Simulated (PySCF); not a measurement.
A molecule or molecular ion has these computed properties:

mean static polarisability (r2SCAN/def2-TZVPD, PySCF; gas phase, geometry PBE-D3(BJ)/def2-TZVPD): 19.8 bohr³
highest occupied level (M06-2X/def2-TZVPD, PySCF; gas phase, geometry PBE0-D3(BJ)/def2-TZVPD): -18.89 eV
orbital gap (PBE/def2-TZVPD, PySCF; gas phase, geometry PBE0-D3(BJ)/def2-TZVPD): 5.71 eV
orbital gap (M06-2X/def2-TZVPD, PySCF; gas phase, geometry PBE0-D3(BJ)/def2-TZVPD): 10.04 eV
highest occupied level (B3LYP/def2-TZVPD, PySCF; gas phase, geometry PBE-D3(BJ)/def2-TZVPD): -17.67 eV
mean static polarisability (B3LYP/def2-TZVPD, PySCF; gas phase, geometry PBE-D3(BJ)/def2-TZVPD): 19.6 bohr³
mean static polarisability (M06-2X/def2-TZVPD, PySCF; gas phase, geometry PBE0-D3(BJ)/def2-TZVPD): 20.1 bohr³
mean static polarisability (PBE/def2-TZVPD, PySCF; gas phase, geometry PBE0-D3(BJ)/def2-TZVPD): 19.9 bohr³
mean static polarisability (PBE0/def2-TZVPD, PySCF; gas phase, geometry PBE0-D3(BJ)/def2-TZVPD): 19.6 bohr³

Question: Which substance is it?
(A) GeTe (SMILES [Ge]=[Te])
(B) F2Ge cation (SMILES [F][Ge][F], charge +1, multiplicity 2)
(C) GeI cation (SMILES [Ge][I], charge +1)
(D) FGe cation (SMILES [F][Ge], charge +1)

Answer: D, FGe cation (SMILES [F][Ge], charge +1). The others differ: GeTe (SMILES [Ge]=[Te]) has mean static polarisability 77.3 bohr³ (M06-2X/def2-TZVPD, PySCF; gas phase, geometry PBE0-D3(BJ)/def2-TZVP) and highest occupied level -7.99 eV (M06-2X/def2-TZVPD, PySCF; gas phase, geometry PBE0-D3(BJ)/def2-TZVP); GeI cation (SMILES [Ge][I], charge +1) has mean static polarisability 54.6 bohr³ (B3LYP/def2-TZVPD, PySCF; gas phase, geometry B3LYP-D3(BJ)/def2-TZVP) and mean static polarisability 54.1 bohr³ (r2SCAN/def2-TZVPD, PySCF; gas phase, geometry B3LYP-D3(BJ)/def2-TZVP); F2Ge cation (SMILES [F][Ge][F], charge +1, multiplicity 2) has mean static polarisability 23.7 bohr³ (PBE/def2-TZVPD, PySCF; gas phase, geometry B3LYP-D3(BJ)/def2-TZVP) and mean static polarisability 23.0 bohr³ (B3LYP/def2-TZVPD, PySCF; gas phase, geometry B3LYP-D3(BJ)/def2-TZVP).
